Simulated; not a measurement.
The relaxed structure here is a generated cell of Mg: the first start was made by placing the elements on the sites of a structure type, and the end was not matched to a known phase here, so it may be hypothetical. Known forms of Mg include space group No. 194.

The end point of a relaxation of Mg. Space group Fm-3m (No. 225), fcc (Cu type). All values below come from r2SCAN (plane waves to 500 eV, PAW, scalar-relativistic).

```cif
data_Mg4
_chemical_formula_sum 'Mg4'
_space_group_name_H-M_alt 'Fm-3m'
_space_group_IT_number 225
_space_group_name_Hall '-F 4 2 3'
_cell_length_a 4.49835
_cell_length_b 4.49835
_cell_length_c 4.49835
_cell_angle_alpha 90.000
_cell_angle_beta 90.000
_cell_angle_gamma 90.000
loop_
_atom_site_label
_atom_site_type_symbol
_atom_site_symmetry_multiplicity
_atom_site_Wyckoff_symbol
_atom_site_fract_x
_atom_site_fract_y
_atom_site_fract_z
_atom_site_occupancy
Mg1 Mg 4 a 0.00000 0.00000 0.00000 1
```
(The calculation used a cell of 1 atom; values per cell refer to that cell.)

For Mg, the volume per atom comes out as 22.76 Å³, the density comes out as 1.77 g/cm³ and the band gap is no gap (metallic). The density of states at the Fermi level comes out as about 0.42 states/eV/atom (0.05 eV Fermi–Dirac broadening, 18×18×18 k-mesh) and the shortest distances comes out as Mg–Mg 3.18 Å. The k-mesh is 18×18×18.

No spin polarisation in the result.

The run could not lose the symmetry of its start: the end is stationary, and may be a saddle point rather than a minimum.
